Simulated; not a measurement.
AgW:
Space group Pmma (No. 51); a = 4.5875 Å, b = 2.7019 Å, c = 5.1507 Å, α = β = γ = 90.00°

```csv
atom,site,symmetry,x,y,z
W,2e,mm2,0.7500,0.0000,0.1340
Ag,2f,mm2,0.2500,0.5000,0.3615
```

Relaxed with PBEsol.

Problem. Decompose the optical modes at the zone centre into irreducible representations, and say which are infrared and Raman allowed.

Solution. Point group mmm: Γ_opt = 2Ag + B1u + 2B2g + B2u + 2B3g + B3u. Infrared: B1u, B2u, B3u. Raman: Ag, B2g, B3g.

Problem. Assign frequencies (DFPT, PBEsol in a plane-wave PAW code).

Solution. B3g 89i, B3g 89, B2u 122, Ag 128, B2g 129, B3u 143, B1u 179, Ag 191, B2g 211 cm⁻¹.

Subscripts of B labels follow the axes of the standard setting.

The start of the workflow was typed in or built on a structure type; neither database checked (COD, Materials Project) lists it. Whether it is the stable phase at ambient conditions was not checked. The cell was relaxed with PBEsol under the symmetry of its start. At this level the phase is dynamically unstable (imaginary phonons). The run is not spin-polarised. Its formation energy is positive at this level, so the cell may be metastable or incomplete. As this level gives no gap, phonon frequencies hold no LO–TO term and depend on the k-mesh and smearing (Fermi–Dirac, 0.1 eV here). Axis ratios of metals converge slowly with the k-mesh, so a and c are less sure than the volume. Scalar-relativistic: spin–orbit coupling is off unless named, which matters more the heavier the elements.

Potentials: the earlier of the program's two PAW sets. The files were generated under PBE; for other functionals the program regenerates the frozen cores, and for LDA and PBEsol the local potential too.
